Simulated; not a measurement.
CsI (CsCl type, Pm-3m) at seven volumes, r²SCAN (plane waves, PAW), scaled uniformly. One row is withheld.

```tsv
V (Å³/atom)	P (GPa)	gap on the k-mesh (eV)
44.601	1.46	4.52
46.072	0.88	4.57
47.542	0.40	4.62
49.012	0.00	4.51
50.483	-0.33	4.41
51.953	-0.61	4.31
53.423	?	?
```

Problem. Fit the shown pressures and predict the withheld one.

Solution. P = (3/2)B₀(x^(7/2) − x^(5/2))[1 + (3/4)(B′ − 4)(x − 1)] with x = (V₀/V)^(2/3). Least squares on the six rows gives V₀ = 49.014 Å³/atom, B₀ = 12.1 GPa, B′ = 5.13. At V = 53.423, x = 0.9442 and P = -0.84 GPa. The run itself gave -0.84 GPa.

Problem. Do the same for the gap.

Solution. A parabola in y = ln(V/V₀) gives E_g = 4.53 + (-2.5)y + (-27)y² eV; at y = 0.0861 that is 4.12 eV. The run gave 4.22 eV, so one smooth curve does not hold; the edges may move to other bands or points.

The cell was relaxed with r²SCAN under the symmetry of its start. Scalar-relativistic: spin–orbit coupling is off unless named, which matters more the heavier the elements.

Potentials: the later of the program's two PAW sets.
